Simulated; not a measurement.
Os:
```xyz
1
Lattice="2.5593 0.0000 0.0000 -1.2796 2.2164 0.0000 0.0000 0.0000 26.0000" Properties=species:S:1:pos:R:3 pbc="T T F"
Os     0.0000     0.0000    13.0000
```
The run is spin-polarised; directions of the spins, atom by atom: ↑.
The layer is periodic in x and y and isolated along z.

Relaxed with PBE.

Task: All from PBE in a plane-wave PAW code, unless another level is named. Give the electronic character.

Result: metallic.

Task: What about the work function?

Result: 5.93 eV.

Space group P6/mmm (flat triangular-type). The layer was typed in or built on a layer type; whether it exists free-standing was not checked. It is flat by the symmetry kept. Symmetry was held in the PBE relaxation; its stability against distortions is not shown here. Spin order of the final state: ferromagnetic, chosen from 2 collinear starts compared on coarse meshes (ties went to the first, and starts can fall back to one state), not a proven ground state. Scalar-relativistic: spin–orbit coupling is off unless named, which matters more the heavier the elements.

Potentials: the later of the program's two PAW sets.
